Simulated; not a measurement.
Sensitivity of the gradients in Sr2LaNbO6 to the input

This input was run with an electronic-structure code:

```yaml
crystal:
  lattice:
    - [8.56816983, 0.0, 0.0]
    - [0.0, 8.56816983, 0.0]
    - [0.0, 0.0, 8.56816983]
  atoms:
    - { symbol: Sr, position: [0.5, 0.5, 0.5] }
    - { symbol: Sr, position: [0.0, 0.0, 0.0] }
    - { symbol: Sr, position: [0.0, 0.0, 0.5] }
    - { symbol: Sr, position: [0.0, 0.5, 0.0] }
    - { symbol: Sr, position: [0.5, 0.0, 0.0] }
    - { symbol: Sr, position: [0.5, 0.5, 0.0] }
    - { symbol: Sr, position: [0.5, 0.0, 0.5] }
    - { symbol: Sr, position: [0.0, 0.5, 0.5] }
    - { symbol: La, position: [0.75, 0.75, 0.75] }
    - { symbol: La, position: [0.75, 0.25, 0.25] }
    - { symbol: La, position: [0.25, 0.75, 0.25] }
    - { symbol: La, position: [0.25, 0.25, 0.75] }
    - { symbol: Nb, position: [0.25, 0.25, 0.25] }
    - { symbol: Nb, position: [0.25, 0.75, 0.75] }
    - { symbol: Nb, position: [0.75, 0.25, 0.75] }
    - { symbol: Nb, position: [0.75, 0.75, 0.25] }
    - { symbol: O, position: [0.21169633, 0.2979014, 0.47861856] }
    - { symbol: O, position: [0.21169633, 0.7020986, 0.52138144] }
    - { symbol: O, position: [0.78830367, 0.2979014, 0.52138144] }
    - { symbol: O, position: [0.78830367, 0.7020986, 0.47861856] }
    - { symbol: O, position: [0.2979014, 0.47861856, 0.21169633] }
    - { symbol: O, position: [0.7020986, 0.52138144, 0.21169633] }
    - { symbol: O, position: [0.2979014, 0.52138144, 0.78830367] }
    - { symbol: O, position: [0.7020986, 0.47861856, 0.78830367] }
    - { symbol: O, position: [0.47861856, 0.21169633, 0.2979014] }
    - { symbol: O, position: [0.52138144, 0.21169633, 0.7020986] }
    - { symbol: O, position: [0.52138144, 0.78830367, 0.2979014] }
    - { symbol: O, position: [0.47861856, 0.78830367, 0.7020986] }
    - { symbol: O, position: [0.28830367, 0.2020986, 0.02138144] }
    - { symbol: O, position: [0.28830367, 0.7979014, 0.97861856] }
    - { symbol: O, position: [0.71169633, 0.2020986, 0.97861856] }
    - { symbol: O, position: [0.71169633, 0.7979014, 0.02138144] }
    - { symbol: O, position: [0.2020986, 0.02138144, 0.28830367] }
    - { symbol: O, position: [0.7979014, 0.97861856, 0.28830367] }
    - { symbol: O, position: [0.2020986, 0.97861856, 0.71169633] }
    - { symbol: O, position: [0.7979014, 0.02138144, 0.71169633] }
    - { symbol: O, position: [0.02138144, 0.28830367, 0.2020986] }
    - { symbol: O, position: [0.97861856, 0.28830367, 0.7979014] }
    - { symbol: O, position: [0.97861856, 0.71169633, 0.2020986] }
    - { symbol: O, position: [0.02138144, 0.71169633, 0.7979014] }
kpoints:
  mp_grid: { grid: [3, 3, 3] }
scf:
  occupations: { method: fermi_dirac, width: 0.02 }
  max_iter: 80
hamiltonian:
  xc: pbe
  pseudopotentials: { kind: paw }
  hubbard: { sites: [{ species: Nb, l: d, u_eff: -5.0 }] }
output:
  forces: true
  stress: true
  populations: true
  efg:
    quadrupole_moments_barn: { Sr: 0.305, La: 0.206, Nb: -0.32, O: -0.02558 }
    contact_densities: true
```

It converged. Of its output the block on the nuclei alone is shown, without the SCF iterations, energies, forces and stress (one atom of each set):

```
--- PAW observables at the nuclei: V_zz in 10²¹ V/m², potentials from the cell's mean, atoms counted from 1 ---
  atom   1  Sr V_zz =    +0.000000   η = 0.0000   by run symmetry: forbidden   C_q = +0.0000 MHz
            electrostatic potential = -5509.967055 V   contact ρ = 401060.507347 e/Å³
  atom   3  Sr V_zz =   +14.121989   η = 0.0710   by run symmetry: allowed   C_q = +104.1478 MHz
            electrostatic potential = -5511.221270 V   contact ρ = 401063.118757 e/Å³
  atom   9  La V_zz =    -1.754996   η = 0.0000   by run symmetry: allowed   C_q = -8.7417 MHz
            electrostatic potential = -9875.880843 V   contact ρ = 2247078.327610 e/Å³
  atom  13  Nb V_zz =    -0.328039   η = 0.0000   by run symmetry: allowed   C_q = +2.5382 MHz
            electrostatic potential = -6135.160533 V   contact ρ = 540927.948219 e/Å³
  atom  17  O  V_zz =    +1.825246   η = 0.6707   by run symmetry: allowed   C_q = -1.1290 MHz
            electrostatic potential = -625.861541 V   contact ρ = 2157.857817 e/Å³
```

**Question.** Can these gradients be trusted, and how do they compare with a run on standard settings?

**Answer.** No. Against the standard input the change is `hamiltonian.hubbard`: not typed → {sites: [{species: Nb, l: d, u_eff: -5.0}]}; `scf.max_iter`: not typed → 80. A site carries the number of its first atom; V_zz in 10²¹ V/m².

| site | atom | V_zz standard | η standard | V_zz here | η here |
| --- | --- | --- | --- | --- | --- |
| Sr3 | 3 | 14.35 | 0.06 | 14.12 | 0.07 |
| La | 9 | -1.84 | 0.00 | -1.75 | 0.00 |
| Nb | 13 | -0.37 | 0.00 | -0.33 | 0.00 |
| O | 17 | 1.59 | 0.66 | 1.83 | 0.67 |

The largest change of V_zz is on O, from 1.59 to 1.83. In per cent, |V_zz| changes by -2 on Sr, -4 on La, +15 on O (all sites that start above 0.5). Sites without a gradient aren't listed. SCF iterations: 7 and 10. The changed input holds a negative U, so its numbers aren't properties of the crystal.

On the reference run: The largest force is 0.3 eV/Å, so the atoms aren't at the calculated equilibrium and relaxing them would move these values. Without spin–orbit coupling (the program notes it for La, Nb and Sr) the gradients can shift by some per cent, and by up to a factor of two, as the program warns.

Time and hardware: of two timed runs behind this (inputs of 40 atoms), the shorter took 82 s of wall time and the longer 98 s, on one thread of Arm Neoverse V1. Launch command: `dft run input.yaml --threads 1 --pin off --max-ram 2560MiB --backend cpu --events-out ev --progress --plain --runs-dir out`. The hosts were shared, so the times are rough. The program was a development build.
